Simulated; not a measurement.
Input file for the program:

Input:
```yaml
crystal:
  lattice:
    - [2.7576815832, 0.0, 0.0]
    - [-1.3788407916, 2.3882223066, 0.0]
    - [0.0, 0.0, 8.8992818828]
  atoms:
    - { symbol: Re, position: [0.0, 0.0, 0.0] }
    - { symbol: Re, position: [0.0, 0.0, 0.5] }
    - { symbol: Re, position: [0.3333333333, 0.6666666667, 0.25] }
    - { symbol: Re, position: [0.6666666667, 0.3333333333, 0.75] }
kpoints:
  mp_grid: { grid: [17, 17, 5] }
  band_path:
    path:
      - [[0.0, 0.0, 0.0], [0.5, 0.0, 0.0], [0.3333333333, 0.3333333333, 0.0], [0.0, 0.0, 0.0], [0.0, 0.0, 0.5], [0.5, 0.0, 0.5], [0.3333333333, 0.3333333333, 0.5], [0.0, 0.0, 0.5]]  # Γ-M-K-Γ-A-L-H-A
      - [[0.5, 0.0, 0.5], [0.5, 0.0, 0.0]]  # L-M
      - [[0.3333333333, 0.3333333333, 0.5], [0.3333333333, 0.3333333333, 0.0]]  # H-K
    npoints: 12
basis: { xc_grid: 2 }
hamiltonian:
  xc: pbe
  dispersion: d3bj
  pseudopotentials: { paw: { folder: ./paw }, kind: paw }
scf:
  n_extra_bands: 8
  convergence: { dr2_threshold: 0.0000000001 }
  occupations: { method: gaussian, width: 0.1 }
checkpoint: { write: metal.run }
output:
  forces: true
  stress: true
  eigenvalues: true
  cutoff_correction: 700 eV
  dos:
    e_range: [-15.0, 12.0]
    de: 0.05
    nscf_kmesh: { grid: [26, 26, 7] }
    projected: { site_lists: { cell: [Re] } }
```

Output (shortened):

```
Pseudopotential: Re, paw, valence charge 15
Functional definition: PBE
Crystal: 4 atoms, lattice volume = 58.610 Å³
Basis set: ecut = 420 eV, 1151 PW (Γ), exchange–correlation on 40×40×120 points (8 copies of the dense FFT grid, shifted against one another)
Bands: 38, of which v1, the nominal top of the filled ones, is band 30 counted from 1 (29 counted from 0)
Symmetry: 24 space group operations
Space group: P63/mmc (ITA 194), of the structure as read, at distance tolerance 3.9e-5 Å
k-points: 99 of 1445
SCF iter   1: F=—  HF=-43480.555053 eV  |F-HF|=—  |Δ(HF+E_count)|=         —  Δρ=6.09e-2  dr2=2.00e0  ethr=3.10e-3  ⟨swp⟩=5.3  Hψ=12509  notcnv=0
preconditioner: auto → Kerker (q_TF=auto, 2.739 Å⁻¹)
SCF iter   2: F=—  HF=-43480.036800 eV  |F-HF|=—  |Δ(HF+E_count)|=   5.18e-1  Δρ=3.53e-2  dr2=6.40e-1  ethr=3.10e-3  ⟨swp⟩=2.0  Hψ=5125  notcnv=0  defer=187
SCF iter   3: F=—  HF=-43479.814338 eV  |F-HF|=—  |Δ(HF+E_count)|=   2.22e-1  Δρ=3.52e-3  dr2=2.80e-3  ethr=1.07e-3  ⟨swp⟩=2.9  Hψ=6990  notcnv=0  defer=187
SCF iter   4: F=—  HF=-43479.815296 eV  |F-HF|=—  |Δ(HF+E_count)|=   9.58e-4  Δρ=5.13e-4  dr2=1.18e-4  ethr=4.66e-6  ⟨swp⟩=2.1  Hψ=6642  notcnv=0  defer=184
SCF iter   5: F=—  HF=-43479.815281 eV  |F-HF|=—  |Δ(HF+E_count)|=   1.49e-5  Δρ=8.16e-5  dr2=2.21e-6  ethr=1.97e-7  ⟨swp⟩=2.1  Hψ=5072  notcnv=0  defer=184
SCF iter   6: F=—  HF=-43479.815279 eV  |F-HF|=—  |Δ(HF+E_count)|=   2.38e-6  Δρ=1.21e-5  dr2=6.77e-8  ethr=3.68e-9  ⟨swp⟩=2.7  Hψ=6828  notcnv=0  defer=184
SCF iter   7: F=—  HF=-43479.815279 eV  |F-HF|=—  |Δ(HF+E_count)|=  5.89e-10  Δρ=1.88e-6  dr2=2.40e-9  ethr=1.13e-10  ⟨swp⟩=2.6  Hψ=6211  notcnv=0  defer=184
SCF iter   8: F=-43479.815279 eV  HF=-43479.815279 eV  |F-HF|=7.28e-11  |Δ(HF+E_count)|=  5.82e-10  Δρ=3.45e-7  dr2=9.24e-11  ethr=1.00e-12  ⟨swp⟩=9.2  Hψ=14944  notcnv=0
SCF 1 converged in 8 iterations: F = -43479.815279 eV  dr2 = 9.24e-11
NSCF: frozen V_eff on 111 k-points
NSCF: frozen V_eff on 280 k-points
SCF converged after 8 iterations
Free energy (F): -43479.815279 eV
Harris-Foulkes:  -43479.815279 eV  (|F-HF|=7.28e-11)
Internal energy: -43479.803351 eV  (E = F + TS)
E sigma→0 (E₀):  -43479.809315 eV
Entropy (-TS):   -0.011928 eV (-2.982 meV/atom)
Estimated correction to a cutoff of 700 eV: -0.007477 eV
Fermi energy:    24.252950 eV
--- Per-component energies (eV) ---
  E_band       = -276.532353
  E_kinetic    = 2094.142902
  E_local      = -3073.177323  (includes V_loc(G=0)·N_el)
  E_nonlocal   = 320.663385
  E_hartree    = 1075.082242
  E_xc         = -1427.309546
  E_vxc        = -1161.799171  (∫ρ·V_xc dr)
  E_paw        = -34818.575522  (= ΣΔE_a)
  E_vpaw       = -606.527166  (= ΣTr[D̂ρ^β])
  E_aug_tail   = 0.000203  (compensation charges beyond the density's cutoff)
  E_ewald      = -7647.996375
  E_disp       = -2.633316  (pairwise vdW)
  E_smearing   = -0.011928  (= −TS)
  E_closure    = 0.000000  (closes the sum)
  Σ components = -43479.815279   (vs F -43479.815279, Δ=0.00e0)
  [band-id]    e_kinetic+e_local+e_nonlocal+2·e_hartree+e_vxc+e_vpaw+e_augmentation_tail = -276.532686   (vs E_band -276.532353, Δ=-3.33e-4)
--- Forces (eV/Å), atoms counted from 1 ---
  atom   1  Re     0.00000000     0.00000000     0.00000000
  atom   2  Re     0.00000000     0.00000000     0.00000000
  atom   3  Re     0.00000000     0.00000000     0.00000000
  atom   4  Re     0.00000000     0.00000000     0.00000000
  max |Σ_I F_I| component: 4.63e-18 eV/Å
--- Stress (GPa, compression-positive) ---
       -0.000647       0.000000       0.000000
        0.000000      -0.000647       0.000000
        0.000000       0.000000       0.003486
  P = ⅓ Tr σ = 0.0007 GPa (0.007 kbar)
--- Band table (eV; the first three rows and the last of 99) ---
  k-point 0: bands = ["-55.6578", "-55.6133", "-55.5693", "-55.5242", "-18.1552", "-17.5878", "-17.4881", "-17.0715", "-17.0715", "-16.9831", "-16.9831", "-16.9825", "-16.9825", "-16.8926", "-16.8926", "-16.8766", "14.2572", "16.5974", "16.6639", "17.5120", …
  k-point 1: bands = ["-55.6549", "-55.6206", "-55.5619", "-55.5271", "-18.1261", "-17.7386", "-17.3331", "-17.0672", "-17.0672", "-17.0104", "-17.0104", "-16.9551", "-16.9551", "-16.9100", "-16.8971", "-16.8971", "14.3788", "15.9534", "17.1542", "17.5184", …
  k-point 2: bands = ["-55.6466", "-55.6343", "-55.5481", "-55.5355", "-18.0411", "-17.9077", "-17.1529", "-17.0547", "-17.0547", "-17.0351", "-17.0351", "-17.0059", "-16.9299", "-16.9299", "-16.9099", "-16.9099", "14.7324", "15.2812", "17.4301", "17.5150", …
  k-point 98: bands = ["-55.5290", "-55.5289", "-55.4840", "-55.4839", "-17.8714", "-17.8650", "-17.8116", "-17.7567", "-17.6446", "-17.6229", "-17.5635", "-17.5219", "-17.2501", "-17.2339", "-17.1921", "-17.1359", "19.1319", "19.1441", "19.7026", "19.7992", …
```

Cost: around 40 core-seconds (rough) on shared cores.

Space group P6_3/mmc (dhcp (α-La type)). The workflow started from a Materials Project entry (that database holds measured and hypothetical structures alike). Its sites differ from those of the usual phase in this space group: another stacking or structure type. The PBE+D3(BJ) relaxation kept the symmetry of its start; its stability against distortions is not shown here. The run is not spin-polarised. The pairwise dispersion correction was not fitted to metals. Scalar-relativistic: spin–orbit coupling is off unless named, which matters more the heavier the elements.

Potentials: the earlier of the program's two PAW sets.

The program is a plane-wave DFT code.
